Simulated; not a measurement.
CdTe (CsCl type, space group No. 221), the unnamed program at the PBE level (PAW), all energies at zero smearing, with the estimated change up to a 700 eV cutoff added, with one set of potentials and settings (totals compare only within such a set). Cell of 2 atoms (1 Cd, 1 Te): -15234.429 eV.

```json
[
 {"element": "Cd", "reference phase": "P6_3/mmc, 2 atoms in the cell", "E (eV/atom)": "-8254.5258"},
 {"element": "Te", "reference phase": "P3_221, 3 atoms in the cell", "E (eV/atom)": "-6980.0553"}
]
```

Formation energy per atom, worked out: (-15234.429 − 1×(-8254.5258) − 1×(-6980.0553))/2 = 0.076 eV/atom (7 kJ per mol of atoms), at 0 K, without zero-point energy or fitted corrections.

Space group Pm-3m (CsCl type). The start of the workflow was typed in or built on a structure type; neither database checked (COD, Materials Project) lists it. It is not the phase usual at ambient conditions (space group No. 216). Symmetry was held in the PBE relaxation; its stability against distortions is not shown here. The volume moved by 18 % from the start of the relaxation. The references are the lowest solids computed at this level, not always the standard phases. Spin–orbit coupling is left out wherever it is not named.

Potentials: the earlier of the program's two PAW sets.
